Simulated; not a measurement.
Mg2Ge:
```xyz
3
Lattice="0.0000 3.1835 3.1835 3.1835 0.0000 3.1835 3.1835 3.1835 0.0000" Properties=species:S:1:pos:R:3 pbc="T T T"
Ge     0.0000     0.0000     0.0000
Mg     1.5917     1.5917     1.5917
Mg     4.7752     4.7752     4.7752
```

Relaxed with r²SCAN.

**Question.** Map the electron localisation function on the plane through (0.000, 0.000, 0.000) spanned by u = [1, 0, 0] and v = [-1, 1, 1] in lattice vectors, from r²SCAN (plane waves, PAW).

**Answer.** x is the fraction of u, y of v (the angle between them is 90°; rows are the nearest grid lines); atoms in the plane: Ge at (0.00, 0.00), Mg at (0.50, 0.25), Mg at (0.50, 0.75).
```
|@ .-+*%@@%*++*%@@%*+-. @|
| ..-+#@@@#*==*#@@@#+-.. |
|--=*#%@@*:....-*@@%#*=--|
|++*#%@@#:......:*@@%#*++|
|%%@@@@+..=****=..+@@@@%%|
|@@@@@#:.-*+==+*-.:#@@@@@|
|%%%%#+..-*+--+*-..+#%%%%|
|+===-:..:+****+:..:-===+|
|---:::...:=++=:...:::---|
|......::........::......|
|......::--::::--::......|
|......:--======--:......|
|......:--======--:......|
|......::--::::--::......|
|......::........::......|
|---:::...:=++=:...:::---|
|+===-:..:+****+:..:-===+|
|%%%%#+..-*+--+*-..+#%%%%|
|@@@@@#:.-*+==+*-.:#@@@@@|
|%%@@@@+..=****=..+@@@@%%|
|++*#%@@*:......:#@@%#*++|
|--=*#%@@*-....:*@@%#*=--|
| ..-+#@@@#*==*#@@@#+-.. |
|@ .-+*%@@%*++*%@@%*+-. @|
```
Scale: ten equal steps from -0.072 (start of ' ') to 0.734 (end of '@'), in the order ' .:-=+*#%@'; x runs from 0.000 to 1.00, y from 0.000 (bottom) to 1.00 (top).

The density is the valence pseudo-density with augmentation charge, so density and ELF within about 1 Å of a nucleus are not all-electron values.

Space group Fm-3m (anti-fluorite). The r²SCAN relaxation kept the symmetry of its start; of distortions, only those at the zone centre were tested.

Potentials: the later of the program's two PAW sets.
